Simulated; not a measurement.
GaAs:
```xyz
8
Lattice="6.9161 0.0000 0.0000 0.0000 6.9161 0.0000 0.0000 0.0000 4.0038" Properties=species:S:1:pos:R:3 pbc="T T T"
Ga     2.2410     4.6751     0.0000
Ga     4.6751     2.2410     0.0000
Ga     5.6991     5.6991     2.0019
Ga     1.2170     1.2170     2.0019
As     2.1982     2.1982     0.0000
As     4.7180     4.7180     0.0000
As     1.2599     5.6562     2.0019
As     5.6562     1.2599     2.0019
```

This is the PBEsol-relaxed structure.

Question: All from DFT-PBEsol with PAW potentials, unless another level is named. Estimate the gap with spin–orbit coupling.

Answer: 0.38 eV.

Question: Predict the electron effective mass with spin–orbit coupling.

Answer: 0.030 mₑ (isotropic).

Question: Predict the band gap.

Answer: 0.48 eV (smallest direct gap 0.49 eV).

Question: Give the weight of the conduction-edge state by species (Voronoi cells).

Answer: Ga 57 %, As 43 %.

Space group P4_2/mnm. The start of the workflow was typed in or built on a structure type; neither database checked (COD, Materials Project) lists it. It is not the phase usual at ambient conditions (space group No. 216). The PBEsol relaxation kept the symmetry of its start; of distortions, only those at the zone centre were tested. The volume moved by 16 % from the start of the relaxation. Scalar-relativistic: spin–orbit coupling is off unless named, which matters more the heavier the elements.

Potentials: the earlier of the program's two PAW sets. The files were generated under PBE; for other functionals the program regenerates the frozen cores, and for LDA and PBEsol the local potential too.
